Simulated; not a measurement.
Task: Each is relaxed and computed with r²SCAN in a plane-wave PAW code. Which is the only metal?
(A) NiS, NiAs type, antiferromagnetic
(B) TiSb, NiAs type
(C) Ca3SbP, anti-perovskite
(D) TiO2, Pnma (Ti on 4c, O on 4c, O on 4c)

Result: B, TiSb, NiAs type. TiSb: metal; TiO2: gap 3.56 eV (indirect); Ca3SbP: gap 1.04 eV (direct); NiS: gap 0.67 eV (indirect). Spin orders computed, not proven ground states: NiS, NiAs type antiferromagnetic. Its gap belongs to this order: at room temperature, without magnetic order, real NiAs-type NiS is a metal. Not the usual ambient phase: TiO2, Pnma (Ti on 4c, O on 4c, O on 4c), here an open structure less dense than rutile, not the dense high-pressure cotunnite form with the same space group and sites. Standing as an ambient phase not checked: TiSb, NiAs type; Ca3SbP, anti-perovskite; NiS, NiAs type. All cells were relaxed under the symmetry of their starts (and spin orders); stability against distortions was not tested throughout. Rows with no word on spin ran without spin polarisation. Spin–orbit coupling is left out wherever it is not named.

Potentials: the later of the program's two PAW sets.
